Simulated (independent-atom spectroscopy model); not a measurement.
**X-ray reflectivity of AlN / Pd / Co / Ti / GaN**

Calculated: specular X-ray reflectivity by Parratt recursion with Névot-Croce roughness and Henke factors; no beam divergence or background; θ is the grazing angle of incidence, not 2θ. Photon energy 8047.8 eV; layers from the top.

```
layer  density (g/cm³)  thickness (nm)  roughness of its top (nm)
  AlN             2.84            3.17                       0.14
   Pd            10.82            29.8                       0.75
   Co             8.02            9.59                       0.46
   Ti             4.02            2.53                       0.41
  GaN             6.15       substrate                        0.3
```

| θ (°) | log₁₀ R |
| --- | --- |
| 0.07 | -0.01 |
| 0.09 | -0.01 |
| 0.11 | -0.01 |
| 0.13 | -0.01 |
| 0.15 | -0.02 |
| 0.17 | -0.02 |
| 0.19 | -0.02 |
| 0.21 | -0.03 |
| 0.23 | -0.03 |
| 0.25 | -0.04 |
| 0.27 | -0.04 |
| 0.29 | -0.05 |
| 0.31 | -0.06 |
| 0.33 | -0.07 |
| 0.35 | -0.08 |
| 0.37 | -0.10 |
| 0.39 | -0.13 |
| 0.41 | -0.17 |
| 0.43 | -0.26 |
| 0.45 | -0.47 |
| 0.47 | -0.77 |
| 0.49 | -0.93 |
| 0.51 | -1.12 |
| 0.53 | -1.51 |
| 0.55 | -1.62 |
| 0.57 | -1.45 |
| 0.59 | -1.61 |
| 0.61 | -2.26 |
| 0.63 | -2.56 |
| 0.65 | -1.99 |
| 0.67 | -1.95 |
| 0.69 | -2.30 |
| 0.71 | -3.25 |
| 0.73 | -3.09 |
| 0.75 | -2.66 |
| 0.77 | -2.72 |
| 0.79 | -3.08 |
| 0.81 | -3.24 |
| 0.83 | -2.97 |
| 0.85 | -2.92 |
| 0.87 | -3.26 |
| 0.89 | -4.83 |
| 0.91 | -3.29 |
| 0.93 | -2.78 |
| 0.95 | -2.67 |
| 0.97 | -2.87 |
| 0.99 | -3.60 |
| 1.01 | -4.06 |
| 1.03 | -3.05 |
| 1.05 | -2.81 |
| 1.07 | -2.89 |
| 1.09 | -3.30 |
| 1.11 | -3.95 |
| 1.13 | -3.50 |
| 1.15 | -3.23 |
| 1.17 | -3.26 |
| 1.19 | -3.45 |
| 1.21 | -3.45 |
| 1.23 | -3.31 |
| 1.25 | -3.32 |

The reflectivity stays below one half from 0.45° on. Away from its ends the grid shows 8 minima deeper than 0.02 in log₁₀ R, and log₁₀ R is -3.3 at 1.25°.
